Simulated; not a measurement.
Input:

Input:
```yaml
crystal:
  lattice:
    - [3.6095078949, 0.0, 0.0]
    - [0.0, 3.6095078949, 0.0]
    - [0.0, 0.0, 7.4903159696]
  atoms:
    - { symbol: Ag, position: [0.0, 0.0, 0.75], spin: 0.0 }
    - { symbol: Gd, position: [0.5, 0.5, 0.0], spin: 7.51 }
    - { symbol: Ag, position: [0.0, 0.0, 0.25], spin: 0.0 }
    - { symbol: Gd, position: [0.5, 0.5, 0.5], spin: -7.51 }
kpoints:
  mp_grid: { grid: [11, 11, 6] }
hamiltonian:
  xc: r2scan
  pseudopotentials: { kind: paw }
magnetization: { spin_polarized: true }
scf:
  occupations: { method: gaussian, width: 0.1 }
checkpoint: { read: metal.run }
output: { bader: true, populations: true }
```

Output (shortened):

```
Gd: projections on atomic orbitals take those of the free atom [Kr 4d10] 4f7 5s2 5p6 5d1 6s2, of charge +0.00 (hamiltonian.pseudopotentials.projection_atoms) …
Pseudopotential: Ag, paw, valence charge 19
Pseudopotential: Gd, paw, valence charge 18
Functional definition: r2SCAN
Crystal: 4 atoms, lattice volume = 97.588 Å³
Basis set: ecut = 500 eV, 2483 PW (Γ), exchange–correlation on 108×108×240 points (64 copies of the dense FFT grid, shifted against one another)
Bands: 54, of which v1, the nominal top of the filled ones, is band 37 counted from 1 (36 counted from 0)
Symmetry: 16 space group operations
Space group: P4/mmm (ITA 123), of the structure as read, at distance tolerance 4.6e-5 Å
k-points: 84 of 726
Stability of the state it starts from, as read at its close in the collinear treatment (another_mixer)
Starting moments: Σ|m| = 15.02 μB on 2 of 4 sites; this step starts from the density that it was given
the translation (0, 0, 0.5) carries every atom to within crystal.symmetry.tolerance of an atom of its element with the starting moment reversed, but both spin …
iter 1 solved again at ethr=3.92e-8 eV; its pass at ethr=3.10e-3 eV (dr2=2.90e-5 eV) is discarded
SCF iter   1: F=—  HF=-33901.350940 eV  |F-HF|=—  |Δ(HF+E_count)|=         —  Δρ=2.87e-7 (↑2.87e-7 ↓2.87e-7)  dr2=1.40e-10  dr2_τ=3.31e-12  dr2_m=2.44e-11  M=0.000 μB ∫|m|=15.010 μB  β_m=0.30  ethr=3.92e-8  ⟨swp⟩=3.9  Hψ=55472  notcnv=0
preconditioner: auto → Kerker (q_TF=auto, 2.605 Å⁻¹)
spin=Collinear: Kerker preconditioning applied to the charge; magnetization (m = ρ↑ − ρ↓) channel mixes plain (no charge-response kernel on spin).
SCF iter   2: F=-33901.350940 eV  HF=-33901.350940 eV  |F-HF|=8.73e-11  |Δ(HF+E_count)|=   1.85e-8  Δρ=1.80e-7 (↑1.79e-7 ↓1.80e-7)  dr2=6.80e-11  dr2_τ=5.65e-12  dr2_m=7.73e-12  M=0.000 μB ∫|m|=15.010 μB  ethr=1.00e-12  ⟨swp⟩=8.2  Hψ=39551  notcnv=0
SCF 1 converged in 2 iterations: F = -33901.350940 eV  dr2 = 6.80e-11
Stability not checked (another_mixer)
SCF converged after 2 iterations
Magnetization: 0.0000 μB (37.0000 up, 37.0000 down)
Absolute magnetization: 15.0178 μB (∫|ρ↑−ρ↓|, with the PAW one-centre terms)
Spin contamination: 7.3084 ħ² per cell (⟨S²⟩ above its minimum at these occupations)
Per-site moments (μB) at R_I (Å): [(-1.2368859008277077e-9, 1.3057971219806344), (7.228970880023312, 1.3057971219806344), (-1.2368865731592278e-9, 1.3057971219806344), (-7.228970855910579, 1.3057971219806344)]
Free energy (F): -33901.350940 eV
Harris-Foulkes:  -33901.350940 eV  (|F-HF|=8.73e-11)
Internal energy: -33901.336372 eV  (E = F + TS)
E sigma→0 (E₀):  -33901.343656 eV
Entropy (-TS):   -0.014568 eV (-3.642 meV/atom)
Fermi energy:    14.630431 eV
--- Per-component energies (eV) ---
  E_band       = -646.040114
  E_kinetic    = 1860.631417
  E_local      = -8995.525487  (includes V_loc(G=0)·N_el)
  E_nonlocal   = 726.728852
  E_hartree    = 3913.400255
  E_xc         = -809.352396
  E_vxc        = -1095.504779  (∫ρ·V_xc dr)
  E_paw        = -20776.802938  (= ΣΔE_a)
  E_vpaw       = -1039.044377  (= ΣTr[D̂ρ^β])
  E_aug_tail   = 0.000123  (compensation charges beyond the density's cutoff)
  E_vtau       = 69.874150  (kinetic-family band-sum trace: ∫τ·v_τ [+ j·A + Jᵃ·Aᵃ] dr)
  E_ewald      = -9820.076226
  E_core_change = -0.339971  (= ΣΔE_core)
  E_smearing   = -0.014568  (= −TS)
  E_closure    = 0.000000  (closes the sum)
  Σ components = -33901.350940   (vs F -33901.350940, Δ=0.00e0)
  [band-id]    e_kinetic+e_local+e_nonlocal+2·e_hartree+e_vxc+e_vpaw+e_augmentation_tail+e_vtau = -646.039592   (vs E_band -646.040114, Δ=5.22e-4)
--- Band table (eV; the first three rows and the last of 168) ---
  k-point 0 ↑: bands = ["-80.4717", "-80.4716", "-43.0644", "-43.0610", "-43.0431", "-43.0431", "-43.0428", "-43.0428", "-32.7563", "-28.9967", "-9.5386", "-9.3116", "-9.3116", "-6.8647", "-6.5482", "-6.5482", "8.1771", "8.6666", "8.7780", "8.7934", "8.7934", …
  k-point 1 ↑: bands = ["-80.4717", "-80.4716", "-43.0642", "-43.0612", "-43.0430", "-43.0430", "-43.0428", "-43.0428", "-32.7563", "-28.9967", "-9.5369", "-9.3116", "-9.3116", "-6.8680", "-6.5482", "-6.5482", "8.2846", "8.6607", "8.7756", "8.7937", "8.7937", …
  k-point 2 ↑: bands = ["-80.4717", "-80.4716", "-43.0636", "-43.0618", "-43.0430", "-43.0430", "-43.0429", "-43.0429", "-32.7563", "-28.9967", "-9.5334", "-9.3116", "-9.3116", "-6.8744", "-6.5482", "-6.5482", "8.5861", "8.6504", "8.7731", "8.7942", "8.7942", …
  k-point 83 ↓: bands = ["-80.4713", "-80.4713", "-43.0618", "-43.0618", "-43.0479", "-43.0479", "-43.0479", "-43.0479", "-32.7154", "-28.9449", "-9.6338", "-9.6331", "-9.4487", "-6.9236", "-6.9224", "-6.7664", "8.7842", "8.7887", "8.7924", "8.8252", …
--- Löwdin populations: 4 sites ---
  site symbol       q [e]    m [muB]
     0     Ag     18.6894     0.0000
     1     Gd     18.1237     7.5127
     2     Ag     18.6894     0.0000
     3     Gd     18.1237    -7.5127
  spilling = 0.005049 (of n_electrons = 74.000000)
--- Bader charges: 4 sites ---
  site symbol  charge [e]  shift [e]    m [muB]
     0     Ag     -1.3612     0.0000     0.0000
     1     Gd      1.3612     0.0000     7.3580
     2     Ag     -1.3612     0.0000     0.0000
     3     Gd      1.3612     0.0000    -7.3580
  shift: an alarm, by how much a part of what the PAW files miss would move the charge. Where it is large, compare
  with a run on PAW files of another source; a small one proves nothing
  estimated error of the sums over rays = 2.5e-4 e
```

Cost: about 2.7 core-minutes (a rough figure) on shared cores.

The workflow started from an entry of the Crystallography Open Database (COD). Its standing as an ambient phase is unchecked. The cell lies within 0.15 Å of space group Pm-3m (CsCl type), so the lower symmetry may be a remainder of the relaxation or due to the spin order. The r²SCAN relaxation kept the symmetry of its start, as lowered by the spin order; whether a distortion lowers the energy is not shown. Spin order of the final state: antiferromagnetic, chosen from 3 collinear starts compared on coarse meshes (ties went to the first, and starts can fall back to one state), not a proven ground state. The 4f shell is in the valence, and the state reached may lie above the lowest one. Other orbital occupations within this spin state were not tried. No Hubbard U is applied. Point labels and valley counts follow the cell and symmetry of the run, lower than the named group. Spin–orbit coupling is left out wherever it is not named.

Potentials: the later of the program's two PAW sets.

The program is a plane-wave DFT code.
